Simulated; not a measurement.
Sr4Si and its competing phases

Computed with DFT PBE, scalar-relativistic, plane waves, PAW. Settings: cutoff 420 eV, Γ-centred meshes spaced at most about 0.3 Å⁻¹, and about 0.25 Å⁻¹ or finer for metals (2π included), Gaussian smearing. No spin polarisation.

Energies over the elements count from the elements' standard structures at the same level, with no fitted energy shifts.

All energies are static (0 K, no zero-point motion).

The competitors are the elements and 4 reference phases of this chemical system (from databases or known types: Sr2Si, Sr5Si3, SrSi, SrSi2), relaxed at the same level; other known phases may be missing.

The candidate was reached from: CrGa4 type (Im-3m).

```cif
data_structure
_symmetry_space_group_name_H-M 'P 1'
_symmetry_Int_Tables_number 1
_cell_length_a 6.5586
_cell_length_b 6.5586
_cell_length_c 6.5586
_cell_angle_alpha 109.471
_cell_angle_beta 109.471
_cell_angle_gamma 109.471
_cell_volume 217.18
loop_
_atom_site_label
_atom_site_type_symbol
_atom_site_fract_x
_atom_site_fract_y
_atom_site_fract_z
_atom_site_occupancy
Sr1 Sr 0.00000 0.00000 0.50000 1
Sr2 Sr 0.00000 0.50000 0.00000 1
Sr3 Sr 0.50000 0.00000 0.00000 1
Sr4 Sr 0.50000 0.50000 0.50000 1
Si1 Si 0.00000 0.00000 0.00000 1
```

The lowest competing mixture at this composition:

| phase | space group | source | share of atoms | ΔE_f (eV/atom) |
| --- | --- | --- | --- | --- |
| Sr | - | element | 0.4000 | 0.000 |
| Sr2Si | Pnma (No. 62) | COD | 0.6000 | -0.371 |

**Question.** What are the hull's energy here, the candidate's formation energy and its margin?

**Answer.** The hull lies at -0.223 eV/atom, the weighted sum of the last column. The candidate has 0.014 eV/atom, which is 0.24 eV/atom above it. The candidate matches no cell in the subsets of the Crystallography Open Database and the Materials Project at hand. The margin is far too high for a likely synthesis.
